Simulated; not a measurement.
BaMoO₃:
```
BaMoO3
1.0
    4.05977     0.00000     0.00000
    0.00000     4.05977     0.00000
    0.00000     0.00000     4.05977
Ba Mo O
1 1 3
Direct
  0.50000   0.50000   0.50000
  0.00000   0.00000   0.00000
  0.00000   0.50000   0.00000
  0.50000   0.00000   0.00000
  0.00000   0.00000   0.50000
```

This is the PBE-relaxed structure.

Question: All from plane-wave PAW PBE, unless another level is named. Give the Young's modulus.

Answer: 227 GPa.

Question: Next, the elastic constants (relaxed ions, GPa)?

Answer: C11 = 301, C12 = 115, C44 = 84.8.

Question: Predict the highest zone-centre frequency.

Answer: 510 cm^-1.

Space group Pm-3m (cubic perovskite). The first step of the workflow began from a Materials Project structure, measured or hypothetical; the Crystallography Open Database copy checked does not list it. Its standing as an ambient phase is unchecked. Symmetry was held in the PBE relaxation; of distortions, only those at the zone centre were tested. The run is not spin-polarised. No Hubbard U is applied. As this level gives no gap, shear constants depend on the k-mesh and smearing (Fermi–Dirac, 0.1 eV here). As this level gives no gap, phonon frequencies hold no LO–TO term and depend on the k-mesh and smearing (Fermi–Dirac, 0.1 eV here). Scalar-relativistic: spin–orbit coupling is off unless named, which matters more the heavier the elements.

Potentials: the later of the program's two PAW sets.
